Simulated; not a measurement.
# How far is this Zn2SnN from the hull?

Level of theory: DFT PBE, scalar-relativistic, plane waves, PAW. All cells share a 420 eV cutoff and Γ-centred k meshes spaced at most about 0.3 Å⁻¹ (about 0.25 or finer for metals, 2π included). No spin polarisation.

Energies over the elements count from the elements' standard structures at the same level (N₂ as a molecule), with no fitted energy shifts. The references include grey tin.

All energies are static (0 K, no zero-point motion). An odd number of electrons in the primitive cell allows no gap without spin; a larger cell or a magnetic state could open one.

The competitors are the elements and 7 reference phases of this chemical system (from databases or known types: Zn2Sn, Zn3N2, Zn3Sn, Zn3SnN, ZnSn2N2, ZnSn3, ZnSnN2), relaxed at the same level; other known phases may be missing.

The candidate was reached from: GaNi2Pt type (P4/mmm).

```cif
data_structure
_symmetry_space_group_name_H-M 'P4/mmm'
_symmetry_Int_Tables_number 123
_cell_length_a 3.3917
_cell_length_b 3.3917
_cell_length_c 5.9241
_cell_angle_alpha 90.000
_cell_angle_beta 90.000
_cell_angle_gamma 90.000
_cell_volume 68.15
loop_
_atom_site_label
_atom_site_type_symbol
_atom_site_symmetry_multiplicity
_atom_site_Wyckoff_symbol
_atom_site_fract_x
_atom_site_fract_y
_atom_site_fract_z
_atom_site_occupancy
Zn1 Zn 2 e 0.50000 0.00000 0.50000 1
Sn1 Sn 1 a 0.00000 0.00000 0.00000 1
N1 N 1 c 0.50000 0.50000 0.00000 1
```

Question: Where does it stand against these competitors?

Answer: Not stable. Its formation energy is 0.687 eV/atom. The lowest competing mixture at this composition is this:

```json
{"phase": "Zn", "space group": "-", "source": "element", "share of atoms": "0.5000", "ΔE_f (eV/atom)": "-0.0039"}
{"phase": "Sn", "space group": "-", "source": "element", "share of atoms": "0.2500", "ΔE_f (eV/atom)": "0.000"}
{"phase": "N₂ gas", "space group": "-", "source": "element", "share of atoms": "0.2500", "ΔE_f (eV/atom)": "0.000"}
```

The lowest database cell of Zn (-0.0039) lies slightly below the reference, hence the non-zero entry.

The mixture lies at -0.002 eV/atom, and the candidate lies 0.69 eV/atom above it. The candidate matches no cell in the subsets of the Crystallography Open Database and the Materials Project at hand. Such a cell could exist only far from equilibrium.
